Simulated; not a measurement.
# Screening candidate structures of Ru2S3

Computed with DFT PBE, scalar-relativistic, plane waves, PAW. Each cell gets a short relaxation within its symmetry: 420 eV, a coarse mesh through Γ, smearing of 0.15 eV, at most 16 steps to 0.08 eV/Å and 0.8 GPa. Magnetic atoms start with parallel moments. Energies are free energies per atom, good to about 0.1 eV/atom between metallic cells, end volumes are rough, and groups of ends are read at 0.1 Å.

The candidates are structure types from databases with the species swapped and random cells on Wyckoff sites, with guessed sizes. Not shown: 4 further candidates, unfinished, in doubt or set aside.

| # | made from | sites | V start (Å³/atom) |
| --- | --- | --- | --- |
| 1 | random sites (P-6m2) | Ru 2g; S 2i, 1d | 21.7 |
| 2 | Mg3Sb2 cell (P-3m1) | Ru 2d; S 2d, 1a | 23.1 |
| 3 | random sites (P6/mmm) | Ru 3f, 1a; S 4h, 2e | 22.2 |
| 4 | random sites (Pm-3m) | Ru 1b, 1a; S 3c | 23.1 |
| 5 | random sites (P4mm) | Ru 2c; S 1a, 1b, 1b | 22.0 |
| 6 | Co3Ge2 cell (P-6m2) | Ru 1a, 1d; S 2i, 1b | 17.8 |
| 7 | random sites (P4mm) | Ru 1a, 1a; S 1b, 2c | 20.5 |
| 8 | Tl2F3 cell (Pm-3m) | Ru 1b, 1a; S 3d | 19.6 |
| 9 | Mg3As2 cell (Pn-3m) | Ru 4b; S 6d | 22.4 |
| 10 | random sites (P-6m2) | Ru 2g; S 3k | 19.5 |
| 11 | random sites (R-3m) | Ru 6c; S 9d | 23.1 |
| 12 | random sites (P-6m2) | Ru 1a, 1c; S 3j | 19.5 |
| 13 | random sites (Cmmm) | Ru 4j; S 2c, 4f | 19.5 |
| 14 | Ce2O3 cell (P321) | Ru 2d; S 3e | 17.4 |
| 15 | Zr3Cd2 cell (Pmmm) | Ru 1h, 1d; S 1c, 1b, 1a | 26.0 |
| 16 | random sites (I4/mmm) | Ru 4e; S 2b, 4d | 19.4 |
| 17 | random sites (R-3m) | Ru 6c; S 9e | 19.9 |

Question: Which candidates end lowest after the short relaxation, and how do the others rank?

Answer: The lowest end has space group P-6m2 (No. 187) and 17.2 Å³/atom; only candidate 1 reaches it. The lowest start before relaxing, candidate 9, ends 0.23 eV/atom higher, so unrelaxed energies would have misled. 1 other end lies within 0.1 eV/atom of it, so the top isn't resolved yet.

| # | E start (eV/atom) | E end (eV/atom) | end group | V end (Å³/atom) | finished | same end as |
| --- | --- | --- | --- | --- | --- | --- |
| 1 | 1.27 | 0.00 | P-6m2 | 17.2 | yes | - |
| 5 | 1.18 | 0.07 | P4mm | 22.7 | yes | - |
| 2 | 1.11 | 0.12 | P-3m1 | 17.3 | yes | - |
| 9 | 0.66 | 0.23 | Pn-3m | 17.1 | yes | - |
| 16 | 0.79 | 0.24 | I4/mmm | 23.6 | yes | - |
| 14 | 3.01 | 0.30 | P-62m | 14.8 | stopped early | - |
| 3 | 5.78 | 0.35 | P6/mmm | 26.5 | yes | - |
| 11 | 2.42 | 0.47 | R-3m | 35.5 | stopped early | - |
| 10 | 4.35 | 0.83 | P-6m2 | 28.2 | stopped early | - |
| 6 | 1.06 | 0.86 | P-6m2 | 15.3 | yes | - |
| 7 | 1.43 | 0.87 | P4/mmm | 15.8 | yes | - |
| 13 | 6.87 | 0.96 | Cmmm | 17.6 | stopped early | - |
| 17 | 1.48 | 1.02 | R-3m | 15.4 | yes | - |
| 12 | 3.19 | 1.19 | P-6m2 | 17.9 | stopped early | - |
| 15 | 1.56 | 1.30 | Pmmm | 22.4 | yes | - |
| 4 | 1.43 | 1.30 | Pm-3m | 19.3 | yes | - |
| 8 | 1.30 | 1.30 | Pm-3m | 19.4 | yes | 4 |

Energies count from the lowest end; groups are read at 0.1 Å. Cells stopped early, at the step cap or the time limit, are upper bounds. Ends are matched loosely, so a merged end can be a slightly distorted copy, and ends listed apart can be strained forms of one structure.

Weakly bound directions are ill-defined at this level, which has no dispersion term (P-6m2, P4mm, P-3m1), and this can change margins and order among such cells. The starting moments died out in most of the four lowest ends; another start or a finer mesh might hold them. The runs shown took about 23 CPU minutes on Arm Neoverse V1, a shared host. Some structure types and database cells were kept out of the candidates from the start, so a known form may be missing.
